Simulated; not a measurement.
### Question
Free-standing sheets of SrO, P-3m1 layer and BeS, h-BN-type layer are relaxed with DFT-r²SCAN+D4 with PAW potentials, and their levels computed with HSE06. Aligned at the vacuum level, what band offsets and what type of junction result?

### Answer
SrO: VBM -4.06, CBM -1.00 eV; BeS: VBM -7.13, CBM -1.53 eV. Valence offset 3.07 eV (SrO higher), conduction offset 0.54 eV (BeS lower): type II (staggered).

Mismatch of the primitive lattice constants: 4.148 against 3.445 Å, 20.4 %.

Natural alignment of Kohn–Sham levels: no interface dipole, strain or quasiparticle shift.

All cells were relaxed under the symmetry of their starts (and spin orders); stability against distortions was not tested throughout. Scalar-relativistic: spin–orbit coupling is off unless named, which matters more the heavier the elements. Constructed layers (a layer type filled with these elements): SrO, P-3m1 layer; BeS, h-BN-type layer.

Potentials: the later of the program's two PAW sets.

Edges and masses are those of Kohn–Sham bands, whose gap is no quasiparticle gap.
